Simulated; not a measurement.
Input:

CsCl:
```yaml
crystal:
  lattice:
    - [4.20610, 0.00000, 0.00000]
    - [0.00000, 4.20610, 0.00000]
    - [0.00000, 0.00000, 4.20610]
  atoms:
    - { symbol: Cs, position: [0.00000, 0.00000, 0.00000] }
    - { symbol: Cl, position: [0.50000, 0.50000, 0.50000] }
```

This is the PBE-relaxed structure.

Question: All from plane-wave PAW PBE, unless another level is named. Predict the Bader charges.

Answer: Cs +0.84, Cl -0.84 e.

Space group Pm-3m (CsCl type). The PBE relaxation kept the symmetry of its start. Scalar-relativistic: spin–orbit coupling is off unless named, which matters more the heavier the elements.

Potentials: the later of the program's two PAW sets.
